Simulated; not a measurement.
## Sr₃NbN₃: Electric field gradients

The cell is a computed structure from the Materials Project (it need not be an observed phase), taken as it stands.

Space group P6_3/m (No. 176); a = 7.9672, c = 5.5077 Å, γ = 120.00°.

```csv
site,Wyckoff,site symmetry,x,y,z
Sr,6h,m..,0.8822,0.6435,0.2500
Nb,2c,-6..,0.6667,0.3333,0.7500
N,6h,m..,0.8645,0.6093,0.7500
```

One atom of each set is listed.

Level of theory: DFT, PBE, plane waves and PAW, scalar-relativistic, collinear spin, 420 eV cutoff, Γ-centred 4×4×5 k-points, Fermi–Dirac smearing 0.02 eV. Start moments as typed (μB): 2 on each Nb, none on the rest.

Conventions: |V_zz| ≥ |V_yy| ≥ |V_xx|, η = (V_xx − V_yy)/V_zz, C_Q = eQV_zz/h.

87Sr: I = 9/2, Q = 305.0 mb; 93Nb: I = 9/2, Q = -320.0 mb; ¹⁴N: I = 1, Q = 20.44 mb. Nuclear quadrupole moments: year-2017 set (Pyykkö).

| site | atoms | first shell | V_zz (10²¹ V/m²) | η | C_Q (MHz) |
| --- | --- | --- | --- | --- | --- |
| Sr | 6 | 4 N at 2.59–2.76 Å | 9.08 | 0.27 | 67.0 |
| Nb | 2 | 3 N at 1.96 Å | 26.7 | 0.00 | -207 |
| N | 6 | 1 Nb at 1.96 Å; also 4 Sr at 2.59–2.76 Å | 3.20 | 0.82 | 1.58 |

An axis of threefold or higher order runs through Nb, so V_zz lies along it and η is zero.

The largest force is 0.4 eV/Å, so the atoms aren't at the calculated equilibrium and relaxing them would move these values. Without spin–orbit coupling (the program notes it for Nb and Sr) the gradients can shift by some per cent, and by up to a factor of two, as the program warns. The start moments die out, and the run ends without spin.

Time and hardware: the run behind this (14 atoms in its input) took 67 s of wall time on one thread of Arm Neoverse V2, with a peak memory of 0.86 GiB. Command: `dft run input.yaml --threads 1 --pin off --max-ram 3072MiB --backend cpu --events-out ev --progress --plain --runs-dir out`. The host was shared with other jobs. The program was a development build.
